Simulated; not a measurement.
GaN:
```
CELL_PARAMETERS angstrom
      0.00000     2.24918     2.24918
      2.24918     0.00000     2.24918
      2.24918     2.24918     0.00000
ATOMIC_POSITIONS crystal
  Ga 0.00000 0.00000 0.00000
  N  0.25000 0.25000 0.25000
```

This is the PBEsol-relaxed structure. x, y and z are the axes in which the lattice vectors are written.

Problem. All from plane-wave PAW PBEsol, unless another level is named. Predict the piezoelectric stress constants (proper, relaxed ions, C/m²).

Solution. e14 = e25 = e36 = 0.37.

Problem. Predict the Young's modulus.

Solution. 267 GPa.

Space group F-43m (zinc blende). The PBEsol relaxation kept the symmetry of its start.

Potentials: the earlier of the program's two PAW sets. The files were generated under PBE; for other functionals the program regenerates the frozen cores, and for LDA and PBEsol the local potential too.
